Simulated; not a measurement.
Band gap from PBE minus that from PBE+D3(BJ) (eV), each on its own relaxed cell (plane waves, PAW; no spin–orbit coupling, no Hubbard U), by class (classes overlap):

```csv
class,phases,mean,median,mean absolute,10th percentile,90th percentile,share above zero (%)
"sulfides, selenides and tellurides",20,0.44,0.39,0.44,0.13,0.69,100
layered and molecular crystals,23,0.44,0.40,0.44,0.18,0.69,100
crystals with elements from indium on,22,0.29,0.28,0.29,0.01,0.53,91
all crystals,33,0.30,0.32,0.34,-0.02,0.68,85
```

Some cases that may be named, with their rank among the 33 from the lowest: MgO, rock salt -0.31 eV (rank 1); AlN, rock salt -0.25 eV (rank 2); SnS2, CdI2 type 0.31 eV (rank 16); SnSe2, CdI2 type 0.35 eV (rank 18); SiSe2, Ibam (Se on 8j, Si on 4a) 0.73 eV (rank 32); WS2, P6_3/mmc (W on 2c, S on 4f) 0.74 eV (rank 33).

The phases are those computed here (of each formula those with measured values and the lowest at some level), not a balanced benchmark, and neither functional is the truth. Pairs that end in unlike spin orders or unlike minima (c/a over 6 % apart, 30 % for weakly bound crystals), magnets with 4f shells, solids of gases and phases set aside for tests are left out.

28 are weakly bound layers, chains or molecules. 14 relaxed far from the usual cell at some level.

Not the usual ambient phase: AlN, rock salt. Relaxed far from the usual cell of the phase: SnS2, CdI2 type with PBE; SnSe2, CdI2 type with PBE; SiSe2, Ibam (Se on 8j, Si on 4a) with PBE; WS2, P6_3/mmc (W on 2c, S on 4f) with PBE. Weakly bound layers, chains or molecules computed without a dispersion correction, so cells and soft constants are ill determined: SnS2, CdI2 type with PBE; SnSe2, CdI2 type with PBE; SiSe2, Ibam (Se on 8j, Si on 4a) with PBE; WS2, P6_3/mmc (W on 2c, S on 4f) with PBE. All cells were relaxed under the symmetry of their starts (and spin orders); stability against distortions was not tested throughout. Named crystals with no word on spin ran without spin polarisation. Spin–orbit coupling is left out wherever it is not named.

Potentials: the later of the program's two PAW sets.

The program is a plane-wave DFT code.
